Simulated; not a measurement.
Formation energies at 0 K from plane-wave PAW PBE, against the elements in the same set-up, with no fitted corrections:

| phase | ΔH_f (eV/atom) |
|---|---|
| Si3Mo5, I4/mcm (Si on 8h, Si on 4a, Mo on 16k, Mo on 4b) | -0.400 |
| Si2Mo, Fddd (Si on 16f, Mo on 8a) | -0.417 |
| SiMo3, A15 (Cr3Si type) | -0.323 |

### Question
Is SiMo3, A15 (Cr3Si type) stable against these phases and the elements?

### Answer
The lowest competing mixture is 0.67 Si3Mo5 + 0.33 Mo (fractions of atoms) at -0.267 eV/atom, so it lies 56 meV/atom below it and is stable within this set. The full set behind this holds at least three quarters of the ordered compounds of these elements in the selection from the Crystallography Open Database that was checked; others could change the result.

Constructed cells (a structure type filled with these elements, in neither database checked): Si2Mo, Fddd (Si on 16f, Mo on 8a). Not the usual ambient phase: Si2Mo, Fddd (Si on 16f, Mo on 8a). Standing as an ambient phase not checked: Si3Mo5, I4/mcm (Si on 8h, Si on 4a, Mo on 16k, Mo on 4b). All cells were relaxed under the symmetry of their starts (and spin orders); stability against distortions was not tested throughout. Rows with no word on spin ran without spin polarisation. Spin–orbit coupling is left out wherever it is not named.

Potentials: the later of the program's two PAW sets.

Formation energies count from the lowest solids of the elements computed at the same level, not from gases.
